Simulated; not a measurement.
How far is this TePb3Se2 from the hull?

Computed with DFT PBE, scalar-relativistic, plane waves, PAW. Settings: cutoff 420 eV, Γ-centred meshes spaced at most about 0.3 Å⁻¹ (2π included), Gaussian smearing. No spin polarisation.

Energies over the elements count from the elements' standard structures at the same level, with no fitted energy shifts.

Temperature and zero-point effects are left out. Spin–orbit coupling, which can matter for Pb and Te, is left out. The reference forms of Se and Te are held partly by dispersion forces, which this level lacks.

The competitors are the elements and 6 reference phases of this chemical system (from databases or known types: PbSe, Te3Se, TePb, TePb2Se, TeSe, TeSe2), relaxed at the same level; other known phases may be missing.

The candidate was reached from: Te and Se ordered on rock salt sites.

```
CELL_PARAMETERS angstrom
4.47785 0.00000 0.00000
-2.23893 3.87793 0.00000
0.00000 0.00000 10.97135
ATOMIC_POSITIONS crystal
Te 0.00000 0.00000 0.50000
Pb 0.33333 0.66667 0.68082
Pb 0.66667 0.33333 0.31918
Pb 0.00000 0.00000 0.00000
Se 0.33333 0.66667 0.16027
Se 0.66667 0.33333 0.83973
```

Task: Where does it stand against these competitors?

Result: Not stable. Its formation energy is -0.506 eV/atom. The lowest competing mixture at this composition is this:

```
phase      space group             source  share of atoms  ΔE_f (eV/atom)
 PbSe  Fm-3m (No. 225)  Materials Project          0.6667          -0.565
 TePb  Fm-3m (No. 225)      textbook type          0.3333          -0.408
```

The mixture lies at -0.513 eV/atom, and the candidate lies 7 meV/atom above it. The candidate matches no cell in the subsets of the Crystallography Open Database and the Materials Project at hand. Such a margin is small enough for a metastable phase. Checks: no imaginary mode on a 2×2×1 q mesh.
